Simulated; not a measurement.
Monolayer Sc2F2N (M2XT2 MXene (hcp sites)-type, P-3m1 in the vacuum cell, 5 atoms) under equal strain ε along x and y, atoms relaxed, PBE (plane waves, PAW). Strained cells keep size and symmetry, so buckling is not allowed; words on stability below refer to the unstrained layer.

```json
[
 {"ε (%)": "-4", "tension xx (N/m)": "?"},
 {"ε (%)": "-2", "tension xx (N/m)": "-5.24"},
 {"ε (%)": "0", "tension xx (N/m)": "0.00"},
 {"ε (%)": "2", "tension xx (N/m)": "4.50"},
 {"ε (%)": "4", "tension xx (N/m)": "8.35"}
]
```

Problem. Fit the shown tensions and predict the withheld one.

Solution. A parabola gives σ = -0.01 + 243.7ε + (-869)ε² N/m, whose slope estimates C11 + C12. At ε = -0.04 that is -11.15 N/m. The run itself gave -11.25 N/m.

The layer was typed in or built on a layer type; whether it exists free-standing was not checked. Symmetry was held in the PBE relaxation; whether a distortion lowers the energy is not shown. The runs were spin-polarised and kept small parallel moments on Sc, in all about 0.19 μB per cell in the unstrained layer.

Potentials: the later of the program's two PAW sets.
